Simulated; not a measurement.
The relaxed structure here is a generated cell of Be: the first start was made by placing the elements on the sites of a structure type, and the end was not matched to a known phase here, so it may be hypothetical. Known forms of Be include space group No. 194.

A relaxed structure of Be. Space group Pm-3m (No. 221), simple cubic type. Level of theory: PBE (plane waves to 420 eV, PAW, scalar-relativistic).

```xyz
1
Lattice="2.1734 0.0000 0.0000 0.0000 2.1734 0.0000 0.0000 0.0000 2.1734" Properties=species:S:1:pos:R:3 pbc="T T T"
Be     0.0000     0.0000     0.0000
```

- Volume per atom: 10.27 Å³
- Band gap: no gap (metallic)
- Density of states at the Fermi level: about 0.37 states/eV/atom (0.05 eV Fermi–Dirac broadening, 21×21×21 k-mesh)
- Shortest distances: Be–Be 2.17 Å
- k-mesh: 21×21×21

No spin polarisation in the result.

The run could not lose the symmetry of its start, so the end can be a saddle point.
